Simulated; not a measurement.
A comparison from first-principles data. For a tunnel junction or a leaky gate film, the slowest evanescent state at the electrodes' Fermi level sets the resistance.

The yardstick is MgO. The Fermi level is put at mid-gap. Of the planes computed for each crystal, the one with the slowest decay is listed. Wanted: the thickness for 8 decades of attenuation, and how many decades a 1.0 nm film gains over the reference.

Levels of theory: plane, in the cell as filed, gap, decay constant k, slowest state: r²SCAN, complex band structure, on cells taken as filed or relaxed beforehand.

Not checked to be the ambient phase: Na2CO3 (C2/m, mS24); SiC (P6₃mc, hP16); CaCH2O3Cl (C2/m, mS32). Cells under pressure at the level used (negative: too large): Na2CO3 (C2/m, mS24) −4 GPa, Li2O −4 GPa, CaCH2O3Cl (C2/m, mS32) −3 GPa. Spin–orbit coupling is left out unless named.

Definitions used: decades per nm = 2k × 10 Å/ln 10 = 8.686 k; thickness = 8/(decades per nm); extra decades of a 1.0 nm film = 1.0 × (row − reference).

| crystal | plane, in the cell as filed | gap on the mesh (eV) | k at mid-gap (1/Å) | planes computed | slowest state | decades per nm | thickness (nm) | decades beyond the reference |
|---|---|---|---|---|---|---|---|---|
| Na2CO3 (C2/m, mS24) | (110) | 3.99 | 0.458 | 1 | at Γ | (withheld) | (withheld) | (withheld) |
| Li2O (anti-fluorite) | (111) | 5.65 | 0.474 | 1 | at Γ | 4.117 | 1.94 | 1.0 |
| SiC (P6₃mc, hP16) | (001) | 2.13 | 0.218 | 1 | at Γ | (withheld) | (withheld) | (withheld) |
| CaCH2O3Cl (C2/m, mS32) | (010) | 4.01 | 0.463 | 2 | off Γ | 4.022 | 1.99 | 0.9 |
| MgO (rock salt), reference | (111) | 5.76 | 0.362 | 3 | at Γ | 3.144 | 2.54 | 0.0 |

Q: Complete the blanks.

A: 
- Na2CO3 (C2/m, mS24): decades per nm: 8.686 × 0.458 = 3.978; thickness: 8/3.978 = 2.01 nm; decades beyond the reference: 1.0 × (3.978 − 3.144) = 0.8.
- SiC (P6₃mc, hP16): decades per nm: 8.686 × 0.218 = 1.894; thickness: 8/1.894 = 4.22 nm; decades beyond the reference: 1.0 × (1.894 − 3.144) = −1.3.

Ranking by decades per nm, highest first: Li2O (4.117 ± 0.25) ≈ CaCH2O3Cl (C2/m, mS32) (4.022 ± 0.24) ≈ Na2CO3 (C2/m, mS24) (3.978 ± 0.24), MgO (3.144 ± 0.19), SiC (P6₃mc, hP16) (1.894 ± 0.11). The ± follows from allowances picked for this note (decay constant k 6 %), carried to first order and added in quadrature; ≈ joins neighbours closer than their two ± added in quadrature. On this figure 3 of 4 candidates do clearly better than the reference.

The gaps are the functional's own, as a rule smaller than measured ones, and k shrinks with them; planes not computed could decay more slowly; interface matching and symmetry filtering by the electrodes are not included. Where several phases of a formula are at hand, those over 0.1 eV/atom above the lowest were not drawn (by r²SCAN where it compared them, else by the largest value; a layered or molecular lowest phase counts only with a dispersion term); other phases could lie lower still. Crystals of Pb, Bi, Tl or Hg, those whose gap spin–orbit coupling moves by over 0.3 eV, and those of Te, I or Sb with no such test at hand were not drawn. Each row is the phase named, which need not be the stable one under ambient conditions. Rows were sampled with a lean to familiar crystals, related or not, whatever their agreement with measurement; tables with many equal figures were not kept. Limits of the draw: gap over 1 eV, no layered crystals, primitive or conventional cells alone; no unfamiliar magnets, and cubic perovskites only if shown or known to be stable. As a rule kept out of such tables: 4f compounds, open-shell compounds run without a Hubbard term, cells found unstable in the tests at hand, cells close to a higher symmetry, and runs set to a pressure or over 12 % in volume from the crystal's fullest run.
